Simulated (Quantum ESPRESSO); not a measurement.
pw.x input (Quantum ESPRESSO 7.5; PBE, PseudoDojo stringent norm-conserving files, scalar-relativistic):

```
&CONTROL
  calculation = 'scf'
  pseudo_dir = './pseudo'
  outdir = './out'
  tprnfor = .true.
  tstress = .true.
/
&SYSTEM
  ibrav = 0
  nat = 4
  ntyp = 2
  ecutwfc = 88.0
  ecutrho = 352.0
  occupations = 'smearing'
  smearing = 'fd'
  degauss = 0.002
  nbnd = 52
/
&ELECTRONS
  conv_thr = 4e-10
/
ATOMIC_SPECIES
In 114.8180 In.upf
Bi 208.9804 Bi.upf
CELL_PARAMETERS angstrom
  4.995370839000   0.000000000000   0.000000000000
  0.000000000000   4.995370839000   0.000000000000
  0.000000000000   0.000000000000   4.675993489000
ATOMIC_POSITIONS crystal
In   0.500000000000   0.500000000000   0.000000000000
In   0.000000000000   0.000000000000   0.000000000000
Bi   0.500000000000   0.000000000000   0.410546889000
Bi   0.000000000000   0.500000000000   0.589453111000
K_POINTS automatic
6 6 6 0 0 0
```

End of the output:

```

[...]
     the Fermi energy is    12.8756 ev
!    total energy              =   -1726.86053378 Ry
     estimated scf accuracy    <          2.2E-10 Ry
     smearing contrib. (-TS)   =      -0.00015107 Ry
     internal energy E=F+TS    =   -1726.86038271 Ry
     The total energy is F=E-TS. E is the sum of the following terms:
     one-electron contribution =   -1022.52387347 Ry
     hartree contribution      =     506.99843325 Ry
     xc contribution           =    -255.30683769 Ry
     ewald contribution        =    -956.02810480 Ry
     convergence has been achieved in   8 iterations
     Forces acting on atoms (cartesian axes, Ry/au):
     atom    1 type  1   force =     0.00000000    0.00000000    0.00000000
     atom    2 type  1   force =     0.00000000    0.00000000    0.00000000
     atom    3 type  2   force =     0.00000000    0.00000000   -0.00002302
     atom    4 type  2   force =     0.00000000    0.00000000    0.00002302
     Total force =     0.000033     Total SCF correction =     0.000226
     SCF correction compared to forces is large: reduce conv_thr to get better values
     Computing stress (Cartesian axis) and pressure
          total   stress  (Ry/bohr**3)                   (kbar)     P=       22.23
   0.00013078   0.00000000   0.00000000           19.24        0.00        0.00
   0.00000000   0.00013078   0.00000000            0.00       19.24        0.00
   0.00000000   0.00000000   0.00019189            0.00        0.00       28.23
```

Spin-orbit coupling is not included.

Geometry relaxed with PBE+D3(BJ).
